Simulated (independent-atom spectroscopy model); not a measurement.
## X-ray reflectivity of La₂O₃ / Ti / Si

Simulated: specular X-ray reflectivity by Parratt recursion with Névot-Croce roughness and Henke factors; no beam divergence or background; θ is the grazing angle of incidence, not 2θ. Photon energy 17479.3 eV; layers from the top.

```tsv
layer	density (g/cm³)	thickness (nm)	roughness of its top (nm)
La₂O₃	5.95	10.7	0.65
Ti	4.33	4.33	0.17
Si	2.33	substrate	0.42
```

(θ (°), log₁₀ R): (0.080, -0.02), (0.110, -0.05), (0.140, -0.19), (0.170, -0.64), (0.200, -1.61), (0.230, -1.84), (0.260, -2.01), (0.290, -2.49), (0.320, -2.58), (0.350, -2.51), (0.380, -2.77), (0.410, -3.57), (0.440, -3.72), (0.470, -3.19), (0.500, -3.19), (0.530, -3.58), (0.560, -4.64), (0.590, -4.42), (0.620, -4.03), (0.650, -4.16), (0.680, -4.59), (0.710, -4.81), (0.740, -4.72), (0.770, -4.98), (0.800, -6.23), (0.830, -5.35), (0.860, -4.86), (0.890, -4.84), (0.920, -5.16), (0.950, -5.83), (0.980, -5.72), (1.010, -5.41), (1.040, -5.45), (1.070, -5.78), (1.100, -6.50), (1.130, -8.02), (1.160, -7.50), (1.190, -7.24), (1.220, -6.70), (1.250, -6.39), (1.280, -6.33), (1.310, -6.41), (1.340, -6.48), (1.370, -6.43), (1.400, -6.38), (1.430, -6.41), (1.460, -6.54), (1.490, -6.72), (1.520, -6.89), (1.550, -7.02), (1.580, -7.13), (1.610, -7.23), (1.640, -7.30), (1.670, -7.33), (1.700, -7.32), (1.730, -7.28), (1.760, -7.24), (1.790, -7.22), (1.820, -7.22), (1.850, -7.26)

The reflectivity stays below one half from 0.17° on. Away from its ends the grid shows 9 minima deeper than 0.02 in log₁₀ R, and log₁₀ R is -7.3 at 1.85°.
